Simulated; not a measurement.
**MoWO₆ in 9 trial structures**

MoWO₆ was placed in 9 structures, taken from a database of computed structures, borrowed from other compounds or built from prototypes, and relaxed with PBEsol and then r2SCAN+rVV10, symmetry kept. Energies are static, from a final single point; gaps are the least over its mesh and special points. Computed values for non-magnetic cells; some structures come from databases, others from prototypes and may be hypothetical.

| start | ends in | volume (Å³/atom) | energy, r2SCAN+rVV10 (meV/atom) | gap, r2SCAN+rVV10 (eV) | shaken (PBEsol) |
| --- | --- | --- | --- | --- | --- |
| database cell Amm2 (8 atoms) | Amm2 | 13.97 | 0 | 1.80 | undecided on its mesh |
| database cell Cm (8 atoms) | Cm | 13.24 | 7 | 2.46 | returns (8 atoms) |
| MgTiF6 type (No. 148) | R-3 | 12.43 | 54 | 1.15 | falls 43 meV |
| LaAlH6 type (No. 166) | Fm-3m | 13.59 | 72 | 0.51 | falls 46 meV |
| CuSnF6 type (No. 2) | R-3 | 12.43 | 54 | 1.15 | not tested |
| MgZrF6 type (No. 225) | Fm-3m | 13.59 | 72 | 0.51 | falls 46 meV |
| KCrF6 type (No. 148) | R-3 | 12.43 | 54 | 1.15 | falls 43 meV |
| AlSiNi6 type (No. 123) | P4/mmm | 8.27 | 2049 | metal | falls 1853 meV |
| LiVF6 type (No. 225) | Fm-3m | 13.59 | 72 | 0.51 | falls 46 meV |

Energies count from the lowest cell; the last column tells what a randomly displaced small cell does when relaxed without symmetry, which tests only the distortions that fit it.

The two lowest cells, from database cell Amm2 (8 atoms) and database cell Cm (8 atoms), differ by 7 meV an atom, too little for a functional to decide. With PBEsol some shaken cells land within 15 meV an atom of the lowest symmetric one. Other structures, not tried here, could lie lower.

The start from CuSnF6 type (No. 2), KCrF6 type (No. 148) relaxes into the same structure as MgTiF6 type (No. 148). The start from MgZrF6 type (No. 225), LaAlH6 type (No. 166) relaxes into the same structure as LiVF6 type (No. 225). The cells shaken are PBEsol's, whose volumes can differ from those tabled by ten per cent. The falls are PBEsol's, in meV an atom on the shaken cell's own mesh; a cell that falls isn't a minimum, and its place in the table may change once it distorts.

The cells in order of energy (the first three):
- database cell Amm2 (8 atoms): Amm2, 13.97 Å³ an atom. Mo is surrounded by 6 O at 1.73–2.19 Å; W is surrounded by 6 O at 1.77–2.15 Å; O is surrounded by 2 W at 1.77–2.15 Å; O is surrounded by 2 Mo at 1.73–2.19 Å; O is surrounded by 1 Mo at 1.88 Å and 1 W at 1.88 Å.
- database cell Cm (8 atoms): Cm, 13.24 Å³ an atom. Around Mo lie 6 O at 1.77–2.10 Å; around W lie 6 O at 1.77–2.09 Å; around O lie 1 W at 1.77 Å and 1 Mo at 2.10 Å; around O lie 1 Mo at 1.77 Å and 1 W at 2.09 Å; around O lie 1 W at 1.81 Å and 1 Mo at 2.03 Å; around O lie 1 Mo at 1.78 Å and 1 W at 2.05 Å.
- MgTiF6 type (No. 148): R-3, 12.43 Å³ an atom. Mo is surrounded by 6 O at 1.90 Å; W is surrounded by 6 O at 1.90 Å; O is surrounded by 1 Mo at 1.90 Å and 1 W at 1.90 Å.

The lowest symmetric cell:
```xyz
8
Lattice="2.7674 -2.7455 0.0002 2.7674 2.7455 0.0002 -0.0005 0.0000 7.3568" Properties=species:S:1:pos:R:3 pbc="T T T"
Mo    5.1057    0.0000    5.4573
W     0.3881    0.0000    1.7786
O     1.5218   -1.3534    1.7786
O     1.5218    1.3534    1.7786
O     4.0253    1.3482    5.4572
O     4.0253   -1.3482    5.4572
O     0.0072    0.0000    3.6245
O     0.0069    0.0000    7.2893
```

Spin-orbit coupling is left out, which matters wherever the heavy atoms make up the band edges.

Wall-clock times with 8 atoms in the input, where recorded: r2SCAN+rVV10 single point (9 runs), 3.1 to 46 s each; PBEsol relaxation (16 runs), 4.1 s to 8.2 min each; r2SCAN+rVV10 relaxation (9 runs), 8.5 s to 3.7 min each. They ran on 4 threads of various Arm Neoverse and Intel Xeon processors. Launch command: `dft run input.yaml --threads 4 --pin off --max-ram 4608MiB --backend cpu --events-out ev --progress --plain --runs-dir out`. The times give a sense of scale, and aren't a controlled comparison. The hosts were shared with other jobs. The program was a development build.
